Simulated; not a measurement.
LiAg:
```
LiAg
1.0
    3.14358     0.00000     0.00000
    0.00000     3.14358     0.00000
    0.00000     0.00000     3.14358
Li Ag
1 1
Cartesian
  1.57179   1.57179   1.57179
  0.00000   0.00000   0.00000
```

Relaxed with r²SCAN. Special points in fractions of this cell's reciprocal vectors: Γ (0.000, 0.000, 0.000); X (0.000, 0.500, 0.000); M (0.500, 0.500, 0.000); R (0.500, 0.500, 0.500).

### Question
List the band energies nearest the Fermi level at these points for r²SCAN (plane waves, PAW).

### Answer
In eV from the Fermi level; about four levels below and three above (degenerate sets whole), none deeper than 8.9 eV; points with the same levels are listed once.

| k | below | above |
|---|---|---|
| Γ | -5.77 -5.77 -4.27 -4.27 -4.27 | 7.40 7.40 7.40 |
| X | -4.83 -4.83 -4.21 -1.78 -1.48 | 11.97 12.43 12.43 |
| M | -5.37 -4.70 -4.70 -3.76 | 0.09 0.09 2.56 |
| R | -5.77 -5.77 -5.77 -3.73 -3.73 | 4.52 4.52 4.52 |

Space group Pm-3m (CsCl type). The first step of the workflow began from a Materials Project structure, measured or hypothetical; the Crystallography Open Database files this formula in space group No. 221, but the cells were not matched. Whether it is the stable phase at ambient conditions was not checked. The cell was relaxed with r²SCAN under the symmetry of its start; whether a distortion lowers the energy is not shown. No spin polarisation was allowed. Scalar-relativistic: spin–orbit coupling is off unless named, which matters more the heavier the elements.

Potentials: the later of the program's two PAW sets.
